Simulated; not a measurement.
## AlCu3 and its competing phases

The calculation used DFT PBE, scalar-relativistic, plane waves, PAW. Settings: cutoff 420 eV, Γ-centred meshes spaced at most about 0.3 Å⁻¹, and about 0.25 Å⁻¹ or finer for metals (2π included), Gaussian smearing. No spin polarisation.

Formation energies are uncorrected and refer to the elements' standard structures at the same level.

All energies are static (0 K, no zero-point motion).

The competitors are the elements and 6 reference phases of this chemical system (from databases or known types: Al2Cu, Al3Cu, Al3Cu2, Al4Cu9, AlCu, AlCu3), relaxed at the same level; other known phases may be missing.

The candidate was reached from: Al and Cu ordered on hcp sites.

```yaml
crystal:
  lattice:
    - [2.67999, 0.00000, 0.00000]
    - [-1.33999, 2.32094, 0.00000]
    - [0.00000, 0.00000, 8.23366]
  atoms:
    - { symbol: Al, position: [0.66667, 0.33333, 0.50000] }
    - { symbol: Cu, position: [0.33333, 0.66667, 0.75057] }
    - { symbol: Cu, position: [0.33333, 0.66667, 0.24943] }
    - { symbol: Cu, position: [0.66667, 0.33333, 0.00000] }
```

Question: Where does it stand against these competitors?

Answer: Not the lowest form: another structure of the same formula lies lower. Its formation energy is -0.056 eV/atom. The lowest competing phase at this composition is this:

```tsv
phase	space group	source	share of atoms	ΔE_f (eV/atom)
AlCu3	Pmmn (No. 59)	Materials Project	1.0000	-0.192
```

The candidate lies 136 meV/atom above this phase. The candidate matches no cell in the subsets of the Crystallography Open Database and the Materials Project at hand. It is metastable at best. Whether it is a true minimum wasn't tested by phonons.
